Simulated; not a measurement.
## Is this ScSi2 stable against decomposition?

Computed with DFT PBE, scalar-relativistic, plane waves, PAW. All cells share a 420 eV cutoff and Γ-centred k meshes spaced at most about 0.3 Å⁻¹ (about 0.25 or finer for metals, 2π included). No spin polarisation.

The zero of energy is the elements' standard structures at the same level; no fitted shifts are applied.

These are static total energies at zero pressure.

The competitors are the elements and 3 reference phases of this chemical system (from databases or known types: Sc5Si3, ScSi, ScSi2), relaxed at the same level; other known phases may be missing.

The candidate was reached from: SbTe2 type (P-3m1), changed on relaxing.

```cif
data_structure
_symmetry_space_group_name_H-M 'P6/mmm'
_symmetry_Int_Tables_number 191
_cell_length_a 4.0366
_cell_length_b 4.0366
_cell_length_c 3.6087
_cell_angle_alpha 90.000
_cell_angle_beta 90.000
_cell_angle_gamma 120.000
_cell_volume 50.92
loop_
_atom_site_label
_atom_site_type_symbol
_atom_site_symmetry_multiplicity
_atom_site_Wyckoff_symbol
_atom_site_fract_x
_atom_site_fract_y
_atom_site_fract_z
_atom_site_occupancy
Sc1 Sc 1 a 0.00000 0.00000 0.00000 1
Si1 Si 2 d 0.33333 0.66667 0.50000 1
```

The lowest competing mixture at this composition:

| phase | space group | source | share of atoms | ΔE_f (eV/atom) |
| --- | --- | --- | --- | --- |
| Si | - | element | 0.3333 | -0.0007 |
| ScSi | Cmcm (No. 63) | Materials Project | 0.6667 | -0.839 |

The lowest database cell of Si (-0.0007) lies slightly below the reference, hence the non-zero entry.

Question: What are the hull's energy here, the candidate's formation energy and its margin?

Answer: The hull lies at -0.560 eV/atom, the weighted sum of the last column. The candidate has -0.377 eV/atom, which is 183 meV/atom above it (182 meV/atom from unrounded values). The same end was reached from a cell as deposited in COD. It is metastable at best. Shaken at random and relaxed again it fell by 18 meV/atom, so it probably isn't a firm minimum. It has the AlB2 type. It holds Si–Si nets (shortest 2.33 Å).
